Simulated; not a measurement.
A run. Input:

Input:
```yaml
crystal:
  lattice:
    - [3.7227787182, 0.0, 0.0]
    - [0.0, 3.7227787182, 0.0]
    - [0.0, 0.0, 8.3442980314]
  atoms:
    - { symbol: Zr, position: [0.0, 0.5, 0.7385573324] }
    - { symbol: Zr, position: [0.5, 0.0, 0.2614426676] }
    - { symbol: Ge, position: [0.0, 0.0, 0.0] }
    - { symbol: Ge, position: [0.5, 0.5, 0.0] }
    - { symbol: Se, position: [0.5, 0.0, 0.6226076941] }
    - { symbol: Se, position: [0.0, 0.5, 0.3773923059] }
kpoints:
  mp_grid: { grid: [11, 11, 5] }
hamiltonian:
  xc: r2scan
  pseudopotentials: { paw: { folder: ./paw }, kind: paw }
scf:
  occupations: { method: gaussian, width: 0.05 }
relax:
  f_tol: 0.01
  max_steps: 60
  cell: { stress_tol: 0.015 }
output: { eigenvalues: true }
```

Output (shortened):

```
Pseudopotential: Zr, paw, valence charge 12
Pseudopotential: Ge, paw, valence charge 14
Pseudopotential: Se, paw, valence charge 16
Functional definition: r2SCAN
Crystal: 6 atoms, lattice volume = 115.644 Å³
Basis set: ecut = 500 eV, 2967 PW (Γ), exchange–correlation on 120×120×256 points (64 copies of the dense FFT grid, shifted against one another)
Bands: 51, of which v1, the nominal top of the filled ones, is band 42 counted from 1 (41 counted from 0)
Symmetry: 16 space group operations
Space group: P4/nmm (ITA 129), of the structure as read, at distance tolerance 4.9e-5 Å
k-points: 63 of 605
SCF 1 converged in 11 iterations: F = -27959.292715 eV  dr2 = 3.54e-8
relax step   1: F+E_penalty+E_count = -27959.29271523 eV  Δ(F+E_penalty+E_count) = +0.000e0 eV  max|allowed force component| = 1.592e-2 eV/Å  Δτ_max = 0.0000 Å  P = +0.013 GPa  Ω = 115.644 Å³  (11 SCF iters, dr2 threshold 1.00e-7 eV, accepted)
Crystal: 6 atoms, lattice volume = 115.738 Å³
SCF 2 converged in 8 iterations: F = -27959.292573 eV  dr2 = 4.61e-9
relax step   2: F+E_penalty+E_count = -27959.29257262 eV  Δ(F+E_penalty+E_count) = +1.426e-4 eV  max|allowed force component| = 4.506e-2 eV/Å  Δτ_max = 0.0045 Å  P = -0.062 GPa  Ω = 115.738 Å³  energy of the carried Pulay correction = -2.766e-5 eV  (8 SCF …
Crystal: 6 atoms, lattice volume = 115.671 Å³
the search or the solves at the SCF's close seem to have found levels that the self-consistency loop had missed (the run counts 1) …
SCF 3 converged in 11 iterations: F = -27959.292835 eV  dr2 = 1.50e-12
relax step   3: F+E_penalty+E_count = -27959.29283494 eV  Δ(F+E_penalty+E_count) = -1.197e-4 eV  max|allowed force component| = 2.612e-3 eV/Å  Δτ_max = 0.0027 Å  P = +0.012 GPa  Ω = 115.671 Å³  energy of the carried Pulay correction = -7.794e-6 eV  (11 SCF iters, accepted)
Crystal: 6 atoms, lattice volume = 115.704 Å³
SCF 4 converged in 6 iterations: F = -27959.292816 eV  dr2 = 6.83e-9
relax step   4: F+E_penalty+E_count = -27959.29281611 eV  Δ(F+E_penalty+E_count) = +1.883e-5 eV  max|allowed force component| = 1.363e-2 eV/Å  Δτ_max = 0.0003 Å  P = -0.025 GPa  Ω = 115.704 Å³  energy of the carried Pulay correction = -1.768e-5 eV  (6 SCF …
Crystal: 6 atoms, lattice volume = 115.688 Å³
SCF 5 converged in 10 iterations: F = -27959.292841 eV  dr2 = 3.61e-12
relax step   5: F+E_penalty+E_count = -27959.29284127 eV  Δ(F+E_penalty+E_count) = -6.332e-6 eV  max|allowed force component| = 1.902e-4 eV/Å  Δτ_max = 0.0003 Å  P = -0.002 GPa  Ω = 115.688 Å³  energy of the carried Pulay correction = -1.298e-5 eV  (10 SCF iters, accepted)
Crystal: 6 atoms, lattice volume = 115.688 Å³
SCF 6 converged in 5 iterations: F = -27959.292854 eV  dr2 = 1.95e-12
relax step   6: F+E_penalty+E_count = -27959.29285446 eV  Δ(F+E_penalty+E_count) = -1.318e-5 eV  max|allowed force component| = 1.766e-4 eV/Å  Δτ_max = 0.0000 Å  P = -0.002 GPa  Ω = 115.688 Å³  stress off target by 7.71e-3 GPa  SCF on the basis re-selected at …
SCF converged after 5 iterations
Stability not checked: this state was not tested for a lower state beside it, because too few of the mixer's solves of this state at the end of the SCF gave a …
Free energy (F): -27959.292854 eV
Harris-Foulkes:  -27959.292854 eV  (|F-HF|=3.64e-12)
Internal energy: -27959.291980 eV  (E = F + TS)
E sigma→0 (E₀):  -27959.292417 eV
Entropy (-TS):   -0.000874 eV (-0.146 meV/atom)
Fermi energy:    13.614089 eV
--- Per-component energies (eV) ---
  E_band       = -1064.962528
  E_kinetic    = 1043.781127
  E_local      = -9699.028474  (includes V_loc(G=0)·N_el)
  E_nonlocal   = -124.658040
  E_hartree    = 4806.165120
  E_xc         = -596.187749
  E_vxc        = -741.230108  (∫ρ·V_xc dr)
  E_paw        = -14297.877168  (= ΣΔE_a)
  E_vpaw       = -1196.394315  (= ΣTr[D̂ρ^β])
  E_aug_tail   = -0.000048  (compensation charges beyond the density's cutoff)
  E_vtau       = 40.237100  (kinetic-family band-sum trace: ∫τ·v_τ [+ j·A + Jᵃ·Aᵃ] dr)
  E_ewald      = -9085.456223
  E_core_change = -6.030525  (= ΣΔE_core)
  E_smearing   = -0.000874  (= −TS)
  E_closure    = 0.000000  (closes the sum)
  Σ components = -27959.292854   (vs F -27959.292854, Δ=0.00e0)
--- Forces (eV/Å), atoms counted from 1 ---
  atom   1  Zr     0.00000000     0.00000000     0.00017656
  atom   2  Zr     0.00000000     0.00000000    -0.00017656
  atom   3  Ge     0.00000000     0.00000000     0.00000000
  atom   4  Ge     0.00000000     0.00000000     0.00000000
  atom   5  Se     0.00000000     0.00000000    -0.00013349
  atom   6  Se     0.00000000     0.00000000     0.00013349
  max |Σ_I F_I| component: 3.44e-18 eV/Å
--- Stress (GPa, compression-positive) ---
       -0.007549       0.000000       0.000000
        0.000000      -0.007549       0.000000
        0.000000       0.000000       0.007706
  P = ⅓ Tr σ = -0.0025 GPa (-0.025 kbar)
--- Band table (eV; the first three rows and the last of 63) ---
  k-point 0: bands = ["-37.9941", "-37.9936", "-35.5963", "-35.5944", "-35.5884", "-35.5873", "-35.5725", "-35.5725", "-35.5702", "-35.5702", "-35.5667", "-35.5657", "-15.3353", "-15.3022", "-15.2668", "-15.2668", "-15.2664", "-15.2664", "-11.8430", …
  k-point 1: bands = ["-37.9940", "-37.9937", "-35.5963", "-35.5944", "-35.5884", "-35.5873", "-35.5725", "-35.5725", "-35.5702", "-35.5702", "-35.5667", "-35.5657", "-15.3325", "-15.3051", "-15.2678", "-15.2678", "-15.2653", "-15.2653", "-11.8430", …
  k-point 2: bands = ["-37.9939", "-37.9938", "-35.5963", "-35.5944", "-35.5884", "-35.5873", "-35.5725", "-35.5725", "-35.5702", "-35.5702", "-35.5667", "-35.5657", "-15.3258", "-15.3118", "-15.2686", "-15.2686", "-15.2645", "-15.2645", "-11.8430", …
  k-point 62: bands = ["-37.9792", "-37.9792", "-35.5943", "-35.5942", "-35.5864", "-35.5864", "-35.5731", "-35.5730", "-35.5701", "-35.5701", "-35.5659", "-35.5659", "-15.3898", "-15.3890", "-15.3865", "-15.3857", "-15.2835", "-15.2833", "-11.7148", …
--- Relaxed structure (5 steps of the walk, 3 accepted, 1 SCFs on fresh bases) ---
  F+E_penalty+E_count = -27959.29285446 eV   max|allowed force component| = 1.766e-4 eV/Å   (the final SCF, on the basis selected at the relaxed cell)
  cell:  # Å, volume = 115.6885 Å³
    - [3.7206645708311803, 0.0, 0.0]
    - [0.0, 3.7206645708311803, 0.0]
    - [0.0, 0.0, 8.356974985374059]
  atoms:
    - { symbol: Zr, position: [0.0, 0.49999999999999994, 0.7389080859481568] }
    - { symbol: Zr, position: [0.49999999999999994, 0.0, 0.2610919140518432] }
    - { symbol: Ge, position: [0.0, 0.0, 0.0] }
    - { symbol: Ge, position: [0.49999999999999994, 0.49999999999999994, 0.0] }
    - { symbol: Se, position: [0.49999999999999994, 0.0, 0.6226891372478921] }
    - { symbol: Se, position: [0.0, 0.49999999999999994, 0.3773108627521079] }
```

Cost: very roughly 8 core-minutes on shared cores.

The workflow started from a Materials Project entry (that database holds measured and hypothetical structures alike); the Crystallography Open Database files this formula in space group No. 129, but the cells were not matched. Its standing as an ambient phase is unchecked. The r²SCAN relaxation kept the symmetry of its start; its stability against distortions is not shown here. No spin polarisation was allowed. Scalar-relativistic: spin–orbit coupling is off unless named, which matters more the heavier the elements.

Potentials: the earlier of the program's two PAW sets. The files were generated under PBE; for other functionals the program regenerates the frozen cores, and for LDA and PBEsol the local potential too.

The program is a plane-wave DFT code.
